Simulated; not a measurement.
Polymorphs of LaN, each relaxed with DFT-r²SCAN with PAW potentials:

A: rock salt (Fm-3m)
a = b = c = 5.305 Å, α = β = γ = 90.00°

| atom | site | symmetry | x | y | z |
|---|---|---|---|---|---|
| La | 4a | m-3m | 0.0000 | 0.0000 | 0.0000 |
| N | 4b | m-3m | 0.5000 | 0.5000 | 0.5000 |

B: CsCl type (Pm-3m)
a = 3.1660 Å, b = 3.1660 Å, c = 3.1660 Å, α = 90.00°, β = 90.00°, γ = 90.00°

```csv
atom,site,symmetry,x,y,z
La,1a,m-3m,0.0000,0.0000,0.0000
N,1b,m-3m,0.5000,0.5000,0.5000
```

**Question.** Rank these by energy per atom at 0 K (lowest first), as r²SCAN gives it.

**Answer.** A (+0 meV/atom), B (+588 meV/atom)

**Question.** Give each one's gap.

**Answer.** A 0.20 eV; B no gap.

Typed or built starts, not in the databases checked: B. Standing as an ambient phase not checked: A. Unstable at this level: B. All cells were relaxed under the symmetry of their starts (and spin orders); stability against distortions was not tested throughout. Spin–orbit coupling is left out wherever it is not named.

Energies hold the estimated change up to a 700 eV cutoff; steps of a few meV lie near the error of the meshes.

Potentials: the earlier of the program's two PAW sets.
